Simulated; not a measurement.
A starting guess for BeS:

```
CELL_PARAMETERS angstrom
      3.38109     0.00000     0.00000
     -1.69054     2.92811     0.00000
      0.00000     0.00000     4.71241
ATOMIC_POSITIONS crystal
  Be 0.00000 0.00000 0.00000
  Be 0.00000 0.00000 0.50000
  S  0.33333 0.66667 0.25000
  S  0.66667 0.33333 0.75000
```

**Question.** What pressure does the unnamed program at the r²SCAN level (PAW) find here?

**Answer.** 7.8 GPa.

**Question.** Cell and atoms are relaxed under the start's symmetry. What changes?

**Answer.** The volume grows by 6.2 % and the energy changes by -106 meV/atom; space group P6_3/mmc. Structure at the end of this first relaxation, on a coarse k-mesh:
```
CELL_PARAMETERS angstrom
      3.29996     0.00000     0.00000
     -1.64998     2.85785     0.00000
      0.00000     0.00000     5.25403
ATOMIC_POSITIONS crystal
  Be 0.00000 0.00000 0.00000
  Be 0.00000 0.00000 0.50000
  S  0.33333 0.66667 0.25000
  S  0.66667 0.33333 0.75000
```

The start of the workflow was typed in or built on a structure type; neither database checked (COD, Materials Project) lists it. COD files the formula under space group No. 216, so this cell is another polymorph or a model. Its standing as an ambient phase is unchecked. Symmetry was held in the r²SCAN relaxation; its stability against distortions is not shown here.

Potentials: the earlier of the program's two PAW sets. The files were generated under PBE; for other functionals the program regenerates the frozen cores, and for LDA and PBEsol the local potential too.
